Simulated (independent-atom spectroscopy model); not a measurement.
**Angle-resolved photoemission from 0.61 nm CuO on MgO**

Model calculation of the angle-resolved photoelectron peak ratio of a uniform film on a substrate, with effective attenuation lengths from TPP-2M inelastic mean free paths (nominal band gaps) corrected for elastic scattering by the single-scattering albedo, Dirac-Hartree-Slater cross sections, magic-angle geometry in the dipole approximation. Angles are from the surface normal. Film CuO (6.25 g/cm³) on MgO (3.58 g/cm³), photon energy 5414.7 eV, peaks Cu 2s (film) and Mg 1s (substrate).

Attenuation lengths: 5.51 nm for the film peak in the film, 5.27 nm for the substrate peak in the film and 7.19 nm in the substrate.

The ratio is R = R∞·[1 − exp(−d/(L_f cos θ))]/exp(−d/(L_s cos θ)), with L_f and L_s the first two lengths and R∞ = 0.8808 the ratio of the bulk signals, which holds the third.

```
emission angle (°)  film/substrate ratio
                 0                 0.104
                10                 0.105
                20                 0.111
                30                 0.121
                40                 0.138
                45                 0.150
                50                 0.167
                55                 0.189
```
